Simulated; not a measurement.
Given:

PdF₃:
```
CELL_PARAMETERS angstrom
      2.51601     1.45262     4.70361
     -2.51601     1.45262     4.70361
      0.00000    -2.90524     4.70361
ATOMIC_POSITIONS crystal
  Pd 0.00000 0.00000 0.00000
  Pd 0.50000 0.50000 0.50000
  F  0.60076 0.25000 0.89924
  F  0.39924 0.75000 0.10076
  F  0.89924 0.60076 0.25000
  F  0.10076 0.39924 0.75000
  F  0.25000 0.89924 0.60076
  F  0.75000 0.10076 0.39924
```
The run is spin-polarised.

This is the r²SCAN-relaxed structure.

Problem. All from DFT-r²SCAN with PAW potentials, unless another level is named. Predict the magnetic order.

Solution. ferromagnetic.

Space group R-3c. The first step of the workflow began from a Materials Project structure, measured or hypothetical; the Crystallography Open Database files this formula in space group No. 167, but the cells were not matched. Whether it is the stable phase at ambient conditions was not checked. Symmetry was held in the r²SCAN relaxation; its stability against distortions is not shown here. The final state is ferromagnetic, chosen from 4 collinear starts compared on coarse meshes (ties went to the first, and starts can fall back to one state), not a proven ground state. Other orbital occupations within this spin state were not tried. No Hubbard U is applied.

Potentials: the later of the program's two PAW sets.
